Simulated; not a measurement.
Consider the following.

Mn3Ga:
```xyz
4
Lattice="0.0000 2.8516 2.8516 2.8516 0.0000 2.8516 2.8516 2.8516 0.0000" Properties=species:S:1:pos:R:3 pbc="T T T"
Mn     4.2775     4.2775     4.2775
Mn     1.4258     1.4258     1.4258
Mn     2.8516     2.8516     2.8516
Ga     0.0000     0.0000     0.0000
```
The run is spin-polarised; directions of the spins, atom by atom: ↑ ↑ ↓ 0.

This is the PBEsol-relaxed structure.

All from PBEsol in a plane-wave PAW code, unless another level is named. Give the density of states at the Fermi level.

1.5 states/eV per atom (mean over ±0.08 eV).

And the formation energy from the elements (no fitted shifts)?

-0.004 eV/atom.

Space group Fm-3m. The first step of the workflow began from a Materials Project structure, measured or hypothetical; the Crystallography Open Database copy checked does not list it. With Mn and Ga taken as one species the cell has the higher symmetry Im-3m, so it may be an ordered model of a mixed-site phase. Whether it is the stable phase at ambient conditions was not checked. The cell was relaxed with PBEsol under the symmetry of its start, as lowered by the spin order; its stability against distortions is not shown here. The final state is a nearly compensated ferrimagnet (the moments on two inequivalent kinds of Mn site almost cancel), chosen from 3 collinear starts compared on coarse meshes (ties went to the first, and starts can fall back to one state), not a proven ground state. The references are the lowest solids computed at this level, not always the standard phases. Scalar-relativistic: spin–orbit coupling is off unless named, which matters more the heavier the elements.

Potentials: the later of the program's two PAW sets.
